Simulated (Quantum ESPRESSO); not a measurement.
# Band energies of InSe monolayer

```
InSe
1.0
    4.00407     0.00000     0.00000
   -2.00204     3.46763     0.00000
    0.00000     0.00000    19.60000
Se In
2 2
Cartesian
  0.00000   0.00000  -2.66511
  0.00000   0.00000   2.66511
  0.00000   2.31175  -1.38701
  0.00000   2.31175   1.38701
```

PBE (Quantum ESPRESSO, PseudoDojo norm-conserving, 86 Ry, without SOC); path ΓMKΓ; energies in eV from the valence-band maximum.

```
k (1/Å)  point  band 25  band 26  band 27  band 28  band 29  band 30  band 31  band 32
-------  -----  -------  -------  -------  -------  -------  -------  -------  -------
0.00         Γ    -0.49    -0.49    -0.41    -0.41    -0.08     1.67     2.86     5.09
0.11              -0.75    -0.66    -0.54    -0.45    -0.04     1.90     3.09     4.84
0.23              -1.30    -1.16    -0.68    -0.58    -0.01     2.35     3.54     4.41
0.34              -1.89    -1.58    -0.87    -0.75    -0.01     2.71     3.38     4.59
0.57              -2.66    -1.76    -1.27    -1.11    -0.27     2.58     2.76     4.65
0.68              -2.71    -1.68    -1.43    -1.25    -0.55     2.40     2.59     4.43
0.79              -2.61    -1.60    -1.53    -1.34    -0.83     2.33     2.44     4.29
0.91         M    -2.54    -1.57    -1.56    -1.37    -0.95     2.32     2.38     4.23
1.12              -2.62    -2.03    -1.88    -1.39    -0.95     2.63     2.78     4.55
1.22              -2.84    -2.43    -1.93    -1.35    -0.98     2.69     3.02     4.22
1.32              -3.07    -2.73    -1.84    -1.31    -1.04     2.62     3.17     4.10
1.43         K    -3.16    -2.83    -1.77    -1.30    -1.10     2.56     3.21     4.09
1.62              -2.88    -2.55    -2.07    -1.37    -0.83     2.76     3.17     4.08
1.71              -2.58    -2.29    -2.26    -1.46    -0.60     2.95     3.17     4.09
1.81              -2.45    -2.21    -1.93    -1.57    -0.38     3.13     3.19     4.17
1.90              -2.47    -1.82    -1.68    -1.57    -0.20     3.18     3.27     4.33
2.09              -2.01    -1.62    -1.11    -0.95    -0.02     2.90     3.70     4.28
2.19              -1.58    -1.37    -0.83    -0.71     0.00     2.60     3.88     4.08
2.29              -1.10    -0.99    -0.64    -0.54    -0.01     2.21     3.44     4.50
2.48         Γ    -0.49    -0.49    -0.41    -0.41    -0.08     1.67     2.86     5.09
```

The PBE gap is indirect, 1.67 eV, from 73 % of the way from K to Γ to Γ; the smallest direct gap is 1.74 eV. Another valence extremum on the path lies within 0.02 eV, too close to call. The valence-band maximum lies 5.94 eV below the vacuum level.

Spin-orbit splittings are left out.

Geometry relaxed with PBEsol.
